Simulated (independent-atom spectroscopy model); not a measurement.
Model calculation of the specular X-ray reflectivity by Parratt recursion with Névot-Croce roughness and Henke factors; no beam divergence or background; θ is the grazing angle of incidence, not 2θ. Photon energy 8047.8 eV (λ = 1.5406 Å).

Question: A film of ZrN lies on Si (density 2.33 g/cm³, roughness 0.86 nm). What thickness, density and surface roughness give this curve?

(θ (°), log₁₀ R): (0.070, -0.01), (0.090, -0.01), (0.110, -0.01), (0.130, -0.02), (0.150, -0.02), (0.170, -0.03), (0.190, -0.03), (0.210, -0.03), (0.230, -0.04), (0.250, -0.05), (0.270, -0.06), (0.290, -0.07), (0.310, -0.10), (0.330, -0.16), (0.350, -0.50), (0.370, -0.61), (0.390, -1.02), (0.410, -1.21), (0.430, -1.03), (0.450, -1.45), (0.470, -1.84), (0.490, -1.44), (0.510, -1.51), (0.530, -2.03), (0.550, -2.20), (0.570, -1.81), (0.590, -1.83), (0.610, -2.26), (0.630, -2.68), (0.650, -2.24), (0.670, -2.11), (0.690, -2.34), (0.710, -2.91), (0.730, -2.80), (0.750, -2.45), (0.770, -2.46), (0.790, -2.80), (0.810, -3.31), (0.830, -2.96), (0.850, -2.72), (0.870, -2.80), (0.890, -3.19), (0.910, -3.57), (0.930, -3.18), (0.950, -2.99), (0.970, -3.10), (0.990, -3.51), (1.010, -3.80), (1.030, -3.42), (1.050, -3.26)

Answer: The curve was made with thickness 42 nm, density 6.18 g/cm³ and roughness 0.67 nm. In a fit the fringe spacing fixes the thickness, the fringe contrast, and the critical angle where the film's is the higher one, the density, and the decay at high angle the roughness. Three successive clear minima on this grid, from 0.81° to 1.01°, give λ/(2Δsin θ) ≈ 44 nm without a refraction correction.
